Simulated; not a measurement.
GaAg (CsCl type, space group No. 221) at seven volumes, LDA (plane waves, PAW), scaled uniformly. One row is withheld.

```csv
V (Å³/atom),P (GPa)
14.779,11.86
15.266,7.18
15.754,3.25
16.241,0.00
16.728,-2.66
17.215,-4.81
17.702,?
```

**Question.** Fit the shown pressures and predict the withheld one.

**Answer.** P = (3/2)B₀(x^(7/2) − x^(5/2))[1 + (3/4)(B′ − 4)(x − 1)] with x = (V₀/V)^(2/3). Least squares on the six rows gives V₀ = 16.244 Å³/atom, B₀ = 97.3 GPa, B′ = 5.39. At V = 17.702, x = 0.9443 and P = -6.63 GPa. The run itself gave -6.56 GPa.

Space group Pm-3m (CsCl type). The workflow started from an entry of the Crystallography Open Database (COD). Its standing as an ambient phase is unchecked. Symmetry was held in the LDA relaxation. At this level the phase is mechanically unstable. No spin polarisation was allowed.

Potentials: the later of the program's two PAW sets.
